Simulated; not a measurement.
Given:

KCr$_{3}$O$_{8}$:
```yaml
crystal:
  lattice:
    - [4.27672, 2.71961, 0.00000]
    - [-4.27672, 2.71961, 0.00000]
    - [-0.67925, 0.00000, 7.62117]
  atoms:
    - { symbol: K, position: [0.00000, 0.00000, 0.00000] }
    - { symbol: Cr, position: [0.00000, 0.00000, 0.50000] }
    - { symbol: Cr, position: [0.37346, 0.62654, 0.70416] }
    - { symbol: Cr, position: [0.62654, 0.37346, 0.29584] }
    - { symbol: O, position: [0.22423, 0.77577, 0.55444] }
    - { symbol: O, position: [0.77577, 0.22423, 0.44556] }
    - { symbol: O, position: [0.68273, 0.31727, 0.10248] }
    - { symbol: O, position: [0.31727, 0.68273, 0.89752] }
    - { symbol: O, position: [0.77024, 0.73330, 0.31938] }
    - { symbol: O, position: [0.22976, 0.26670, 0.68062] }
    - { symbol: O, position: [0.73330, 0.77024, 0.68062] }
    - { symbol: O, position: [0.26670, 0.22976, 0.31938] }
```
The run is spin-polarised; directions of the spins, atom by atom: 0 ↓ 0 0 0 0 0 0 0 0 0 0.

This is the r²SCAN-relaxed structure.

Task: All from plane-wave PAW r²SCAN, unless another level is named. Give the electron effective mass.

Result: 0.76, 1.2, 4.3 mₑ (principal values).

Task: Give the formation energy from the elements (no fitted shifts).

Result: -196 kJ/mol of atoms.

Space group C2/m. The first step of the workflow began from a Materials Project structure, measured or hypothetical; the Crystallography Open Database files this formula in space group No. 12, but the cells were not matched. Its standing as an ambient phase is unchecked. The r²SCAN relaxation kept the symmetry of its start; whether a distortion lowers the energy is not shown. Spin order of the final state: ferromagnetic, set by the cell, which holds only one magnetic Cr; antiferromagnetic orders need a larger cell and were not tried, so this is not a proven ground state. Other orbital occupations within this spin state were not tried. No Hubbard U is applied. The references are the lowest solids computed at this level, not always the standard phases (solids in place of the gases).

Potentials: the later of the program's two PAW sets.

Edges and masses are those of Kohn–Sham bands, whose gap is no quasiparticle gap.
